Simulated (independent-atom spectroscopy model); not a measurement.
# X-ray reflectivity of Zr / Si

Calculated: specular X-ray reflectivity by Parratt recursion with Névot-Croce roughness and Henke factors; no beam divergence or background; θ is the grazing angle of incidence, not 2θ. Photon energy 10000 eV; layers from the top.

| layer | density (g/cm³) | thickness (nm) | roughness of its top (nm) |
| --- | --- | --- | --- |
| Zr | 5.98 | 1.95 | 0.64 |
| Si | 2.33 | substrate | 0.24 |

| θ (°) | log₁₀ R |
| --- | --- |
| 0.1 | -0.02 |
| 0.15 | -0.03 |
| 0.2 | -0.68 |
| 0.25 | -1.18 |
| 0.3 | -1.47 |
| 0.35 | -1.69 |
| 0.4 | -1.88 |
| 0.45 | -2.04 |
| 0.5 | -2.18 |
| 0.55 | -2.32 |
| 0.6 | -2.45 |
| 0.65 | -2.57 |
| 0.7 | -2.70 |
| 0.75 | -2.82 |
| 0.8 | -2.94 |
| 0.85 | -3.06 |
| 0.9 | -3.19 |
| 0.95 | -3.31 |
| 1 | -3.44 |
| 1.05 | -3.57 |
| 1.1 | -3.70 |
| 1.15 | -3.84 |
| 1.2 | -3.99 |
| 1.25 | -4.13 |
| 1.3 | -4.29 |
| 1.35 | -4.44 |
| 1.4 | -4.60 |
| 1.45 | -4.77 |
| 1.5 | -4.93 |
| 1.55 | -5.09 |
| 1.6 | -5.24 |
| 1.65 | -5.37 |
| 1.7 | -5.48 |
| 1.75 | -5.56 |
| 1.8 | -5.61 |
| 1.85 | -5.64 |
| 1.9 | -5.66 |
| 1.95 | -5.68 |
| 2 | -5.70 |
| 2.05 | -5.72 |
| 2.1 | -5.74 |
| 2.15 | -5.77 |
| 2.2 | -5.80 |
| 2.25 | -5.84 |
| 2.3 | -5.88 |
| 2.35 | -5.92 |
| 2.4 | -5.97 |
| 2.45 | -6.02 |
| 2.5 | -6.07 |
| 2.55 | -6.12 |
| 2.6 | -6.18 |
| 2.65 | -6.23 |
| 2.7 | -6.29 |
| 2.75 | -6.35 |
| 2.8 | -6.40 |
| 2.85 | -6.46 |
| 2.9 | -6.52 |
| 2.95 | -6.57 |
| 3 | -6.63 |
| 3.05 | -6.68 |

The reflectivity stays below one half from 0.2° on. Away from its ends the grid shows no minima deeper than 0.02 in log₁₀ R, and log₁₀ R is -6.7 at 3.05°.
